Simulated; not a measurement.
SnO:
```yaml
crystal:
  lattice:
    - [3.82844, 0.00000, 0.00000]
    - [0.00000, 3.82844, 0.00000]
    - [0.00000, 0.00000, 41.00000]
  atoms:
    - { symbol: Sn, position: [0.50000, 0.00000, 0.46987] }
    - { symbol: Sn, position: [0.00000, 0.50000, 0.41274] }
    - { symbol: O, position: [0.50000, 0.50000, 0.44134] }
    - { symbol: O, position: [0.00000, 0.00000, 0.44134] }
    - { symbol: Sn, position: [0.50000, 0.00000, 0.58726] }
    - { symbol: Sn, position: [0.00000, 0.50000, 0.53013] }
    - { symbol: O, position: [0.50000, 0.50000, 0.55866] }
    - { symbol: O, position: [0.00000, 0.00000, 0.55866] }
```
The layer is periodic in x and y and isolated along z.

Relaxed with PBE+D3(BJ).

Problem. Tabulate the total density of states from plane-wave PAW PBE+D3(BJ).

Solution. States/eV per cell of 8 atoms, means over 0.25 eV bins, energy of the bin centre from the valence-band maximum.

```
E (eV)  total
------  -----
-7.85    4.20
-7.60    4.11
-7.35    4.52
-7.10    2.09
-6.85    1.80
-6.60    1.65
-6.35    1.53
-6.10    1.58
-5.85    3.20
-5.60    4.95
-5.35    6.34
-5.10    5.28
-4.85    4.86
-4.60    6.17
-4.35    3.89
-4.10    3.60
-3.85    4.11
-3.60    3.81
-3.35    4.03
-3.10    5.55
-2.85    3.56
-2.60    5.70
-2.35    5.54
-2.10    5.82
-1.85    5.28
-1.60    2.60
-1.35    5.69
-1.10    5.86
-0.85    0.97
-0.60    0.79
-0.35    0.78
-0.10    1.47
0.15     0.00
0.40     0.00
0.65     0.00
0.90     0.00
1.15     0.38
1.40     0.58
1.65     0.69
1.90     0.84
2.15     1.26
2.40     8.30
2.65     3.72
2.90     4.74
3.15     5.66
3.40     2.41
3.65     3.57
3.90     5.60
4.15     4.14
4.40     4.80
```

Space group P4/nmm (bilayer, started AA). The layer was typed in or built on a layer type; whether it exists free-standing was not checked. The PBE+D3(BJ) relaxation kept the symmetry of its start; whether a distortion lowers the energy is not shown. Spin–orbit coupling is left out wherever it is not named.

Potentials: the later of the program's two PAW sets.
